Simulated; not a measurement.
# CmSe2 (fluorite structure)

Level of theory: DFT, PBE+U (U_eff = 4 eV on Cm 5f), scalar-relativistic, collinear spin; plane waves to 420 eV with PAW datasets, 8×8×8 k-mesh, Gaussian smearing of 0.05 eV. The datasets are the program's generated set soft_2.

```xyz
3
Lattice="0.0000 3.4923 3.4923 3.4923 0.0000 3.4923 3.4923 3.4923 0.0000" Properties=species:S:1:pos:R:3 pbc="T T T"
Cm    0.0000    0.0000    0.0000
Se    1.7461    1.7461    1.7461
Se    5.2384    5.2384    5.2384
```

This is a trial structure; measured cells of the compound in the Crystallography Open Database are in space group P4/nmm.

The geometry is fixed. Moments are started on Cm in several ways. q is the propagation vector of an order in a doubled cell, in units of this cell's reciprocal vectors; doubled cells take an equivalent mesh or are counted from a ferromagnetic run in the same cell, unless said otherwise. Energies count from the first row, the state in which the cell was relaxed.

The starts:
- ferromagnetic
- no spin polarisation
- antiparallel, q = (0, 0, 1/2)
- antiparallel, q = (0, 1/2, 1/2)

Question: Which start ends lowest?

Answer: Lowest: ferromagnetic, though «antiparallel, q = (0, 0, 1/2)» lies within 1.5 meV/atom, too near to part.

```tsv
start	largest typed moment (μB)	ΔE (meV/atom)	gap on the mesh (eV)	P (GPa)	final spin moments (μB)
ferromagnetic	7.52*	0.0	metal	0.0	Cm 6.82; Se -0.22
no spin polarisation	0.00	2325.8	0.37	-4.8	none
antiparallel, q = (0, 0, 1/2)	6.00*	1.5	metal	0.0	Cm 6.84, -6.84; Se -0.07, 0.07
antiparallel, q = (0, 1/2, 1/2)	6.00*	4.6	metal	0.1	Cm 6.84, -6.84
```

A star marks runs that didn't start from the typed moments alone: they went on from the state of an earlier run.

The row without spin polarisation prices the pairing of the open shell's electrons, in one of several fillings that the shell can take under U, not a magnetic ordering energy.

Only orders that fit these small cells were tried, so the real crystal's order may be another.

Spin–orbit coupling is left out. Site moments are of spin, integrated over atomic spheres.

The open shells may stand above their lowest state.

Timing: 6 of the runs behind this (inputs of 3 to 6 atoms) took 7.2 to 38 s of wall time each (median 31 s), on 2 threads of Arm Neoverse V1 (where recorded). Launch command of the longest: `dft run input.yaml --threads 2 --pin off --max-ram 3072MiB --backend cpu --events-out ev --progress --plain --runs-dir out`. Some hosts were shared, so the times are rough. The program was a development build.
